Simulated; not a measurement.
# Profile along the Hf–O line in BaHfO3 (cubic perovskite)

BaHfO3 (cubic perovskite)

```yaml
crystal:
  lattice:
    - [4.20624, 0.00000, 0.00000]
    - [0.00000, 4.20624, 0.00000]
    - [0.00000, 0.00000, 4.20624]
  atoms:
    - { symbol: Ba, position: [0.50000, 0.50000, 0.50000] }
    - { symbol: Hf, position: [0.00000, 0.00000, 0.00000] }
    - { symbol: O, position: [0.00000, 0.50000, 0.00000] }
    - { symbol: O, position: [0.50000, 0.00000, 0.00000] }
    - { symbol: O, position: [0.00000, 0.00000, 0.50000] }
```

Fields along a shortest Hf–O line of a {100} plane (2.10 Å), from Hf to O, interpolated on the slice's grid. These are PBE (plane waves to 420 eV, PAW, scalar-relativistic) values and carry that method's errors. k mesh 8×8×8. Near the nuclei the fields are pseudised (PAW); where an atom keeps semicore shells as valence, they peak there. BaHfO3 is run without spin polarisation. BaHfO3 was relaxed with its symmetry unable to fall. Spin-orbit coupling is left out, though Hf is heavy. The relaxation of BaHfO3 began in P4mm and ended in this group.

```json
[
 {"distance from Hf (Å)": "0.00", "valence electron density (e/Å³)": "35.50", "electron localisation function": "x", "density of the highest valence band (e/Å³)": "0.000", "density of the lowest conduction band (e/Å³)": "0.001"},
 {"distance from Hf (Å)": "0.11", "valence electron density (e/Å³)": "33.86", "electron localisation function": "x", "density of the highest valence band (e/Å³)": "0.001", "density of the lowest conduction band (e/Å³)": "0.001"},
 {"distance from Hf (Å)": "0.21", "valence electron density (e/Å³)": "29.37", "electron localisation function": "x", "density of the highest valence band (e/Å³)": "0.005", "density of the lowest conduction band (e/Å³)": "0.002"},
 {"distance from Hf (Å)": "0.32", "valence electron density (e/Å³)": "23.16", "electron localisation function": "x", "density of the highest valence band (e/Å³)": "0.008", "density of the lowest conduction band (e/Å³)": "0.002"},
 {"distance from Hf (Å)": "0.42", "valence electron density (e/Å³)": "16.60", "electron localisation function": "0.85", "density of the highest valence band (e/Å³)": "0.009", "density of the lowest conduction band (e/Å³)": "0.002"},
 {"distance from Hf (Å)": "0.53", "valence electron density (e/Å³)": "10.82", "electron localisation function": "0.84", "density of the highest valence band (e/Å³)": "0.009", "density of the lowest conduction band (e/Å³)": "0.002"},
 {"distance from Hf (Å)": "0.63", "valence electron density (e/Å³)": "6.45", "electron localisation function": "0.79", "density of the highest valence band (e/Å³)": "0.006", "density of the lowest conduction band (e/Å³)": "0.002"},
 {"distance from Hf (Å)": "0.74", "valence electron density (e/Å³)": "3.55", "electron localisation function": "0.66", "density of the highest valence band (e/Å³)": "0.004", "density of the lowest conduction band (e/Å³)": "0.001"},
 {"distance from Hf (Å)": "0.84", "valence electron density (e/Å³)": "1.89", "electron localisation function": "0.44", "density of the highest valence band (e/Å³)": "0.004", "density of the lowest conduction band (e/Å³)": "0.001"},
 {"distance from Hf (Å)": "0.95", "valence electron density (e/Å³)": "1.06", "electron localisation function": "0.24", "density of the highest valence band (e/Å³)": "0.006", "density of the lowest conduction band (e/Å³)": "0.001"},
 {"distance from Hf (Å)": "1.05", "valence electron density (e/Å³)": "0.73", "electron localisation function": "0.17", "density of the highest valence band (e/Å³)": "0.011", "density of the lowest conduction band (e/Å³)": "0.001"},
 {"distance from Hf (Å)": "1.16", "valence electron density (e/Å³)": "0.69", "electron localisation function": "0.29", "density of the highest valence band (e/Å³)": "0.020", "density of the lowest conduction band (e/Å³)": "0.001"},
 {"distance from Hf (Å)": "1.26", "valence electron density (e/Å³)": "0.84", "electron localisation function": "0.52", "density of the highest valence band (e/Å³)": "0.032", "density of the lowest conduction band (e/Å³)": "0.001"},
 {"distance from Hf (Å)": "1.37", "valence electron density (e/Å³)": "1.19", "electron localisation function": "0.73", "density of the highest valence band (e/Å³)": "0.052", "density of the lowest conduction band (e/Å³)": "0.002"},
 {"distance from Hf (Å)": "1.47", "valence electron density (e/Å³)": "1.83", "electron localisation function": "0.82", "density of the highest valence band (e/Å³)": "0.079", "density of the lowest conduction band (e/Å³)": "0.004"},
 {"distance from Hf (Å)": "1.58", "valence electron density (e/Å³)": "2.87", "electron localisation function": "0.82", "density of the highest valence band (e/Å³)": "0.106", "density of the lowest conduction band (e/Å³)": "0.006"},
 {"distance from Hf (Å)": "1.68", "valence electron density (e/Å³)": "4.25", "electron localisation function": "0.76", "density of the highest valence band (e/Å³)": "0.122", "density of the lowest conduction band (e/Å³)": "0.010"},
 {"distance from Hf (Å)": "1.79", "valence electron density (e/Å³)": "5.69", "electron localisation function": "x", "density of the highest valence band (e/Å³)": "0.110", "density of the lowest conduction band (e/Å³)": "0.014"},
 {"distance from Hf (Å)": "1.89", "valence electron density (e/Å³)": "6.80", "electron localisation function": "x", "density of the highest valence band (e/Å³)": "0.070", "density of the lowest conduction band (e/Å³)": "0.017"},
 {"distance from Hf (Å)": "2.00", "valence electron density (e/Å³)": "7.45", "electron localisation function": "x", "density of the highest valence band (e/Å³)": "0.024", "density of the lowest conduction band (e/Å³)": "0.019"},
 {"distance from Hf (Å)": "2.10", "valence electron density (e/Å³)": "7.65", "electron localisation function": "x", "density of the highest valence band (e/Å³)": "0.002", "density of the lowest conduction band (e/Å³)": "0.019"}
]
```

x: too close to a nucleus for the ELF to mean much. Band densities are of whole bands, smooth part only.

Density on the Hf–O line (2.10 Å) at its density minimum, 1.1 Å from Hf: 0.68 e/Å³. ELF at that point: 0.2. Element round which the density of the highest valence band (whole band, smooth part) is largest on this plane: O.
